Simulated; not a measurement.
TbO$_{2}$:
```
CELL_PARAMETERS angstrom
      1.86103     1.07447     6.07087
     -1.86103     1.07447     6.07087
      0.00000    -2.14893     6.07087
ATOMIC_POSITIONS crystal
  Tb 0.00000 0.00000 0.00000
  O  0.37498 0.37498 0.37498
  O  0.12502 0.12502 0.12502
  Tb 0.50000 0.50000 0.50000
  O  0.87498 0.87498 0.87498
  O  0.62502 0.62502 0.62502
```
Starting moments (μB, in the order of the atoms Tb O O Tb O O): 6.1 0.2 -0.2 -6.1 -0.2 0.2.

Relaxed with r²SCAN. Special points in fractions of this cell's reciprocal vectors: Γ (0.000, 0.000, 0.000); T (0.500, 0.500, 0.500); H2 (0.812, 0.188, 0.500); H0 (0.500, -0.188, 0.188); L (0.500, 0.000, 0.000); S0 (0.344, -0.344, 0.000); S2 (0.656, 0.000, 0.344); F (0.500, 0.000, 0.500).

Q: List the band energies nearest the valence-band maximum at these points for plane-wave PAW r²SCAN.

A: In eV from the valence-band maximum; about four levels below and three above (degenerate sets whole), none deeper than 8.9 eV; points with the same levels are listed once.

| k | below | above |
|---|---|---|
| Γ ↑ | -0.91 -0.91 -0.33 -0.29 -0.29 | 1.30 1.55 1.55 |
| T ↑ | -0.82 -0.81 -0.81 -0.51 -0.51 | 1.27 1.43 1.43 |
| H2 ↑ | -0.88 -0.35 -0.33 -0.05 | 1.15 1.17 1.23 |
| L ↑ | -0.68 -0.53 -0.40 -0.32 | 1.09 1.22 1.26 |
| S0 ↑ | -0.88 -0.34 -0.32 -0.02 | 1.16 1.16 1.23 |
| F ↑ | -0.89 -0.71 -0.70 -0.05 | 1.12 1.22 1.28 |

Space group Fm-3m (fluorite). The workflow started from an entry of the Crystallography Open Database (COD). Whether it is the stable phase at ambient conditions was not checked. The cell was relaxed with r²SCAN under the symmetry of its start, as lowered by the spin order; whether a distortion lowers the energy is not shown. Spin order of the final state: antiferromagnetic, chosen from 3 collinear starts compared on coarse meshes (ties went to the first, and starts can fall back to one state), not a proven ground state. Caveat: open 4f shells can settle in a state that is not the lowest. Other orbital occupations within this spin state were not tried. No Hubbard U is applied. Point labels and valley counts follow the cell and symmetry of the run, lower than the named group. Spin–orbit coupling is left out wherever it is not named.

Potentials: the later of the program's two PAW sets.
